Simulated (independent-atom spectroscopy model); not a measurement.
Calculated: angle-resolved photoelectron peak ratio of a uniform film on a substrate, with effective attenuation lengths from TPP-2M inelastic mean free paths (nominal band gaps) corrected for elastic scattering by the single-scattering albedo, Dirac-Hartree-Slater cross sections, magic-angle geometry in the dipole approximation. Angles are from the surface normal. Film Cu (8.86 g/cm³) on SiO₂ (2.2 g/cm³), photon energy 5414.7 eV, peaks Cu 2s (film) and Si 1s (substrate).

Attenuation lengths: 4.40 nm for the film peak in the film, 3.72 nm for the substrate peak in the film and 8.08 nm in the substrate.

Problem. The model is R = R∞·[1 − exp(−d/(L_f cos θ))]/exp(−d/(L_s cos θ)), with L_f and L_s the lengths of the film and substrate peaks in the film, and R∞ = 1.512 the ratio of the two bulk signals. How thick is the film?

```tsv
emission angle (°)	film/substrate ratio
0	2.87
10	2.95
20	3.20
30	3.71
40	4.70
45	5.52
50	6.76
55	8.76
```

Solution. d = 4.2 nm. At normal emission 1 − exp(−d/L_f) = 0.615 and exp(−d/L_s) = 0.324, which gives R ≈ 2.87.
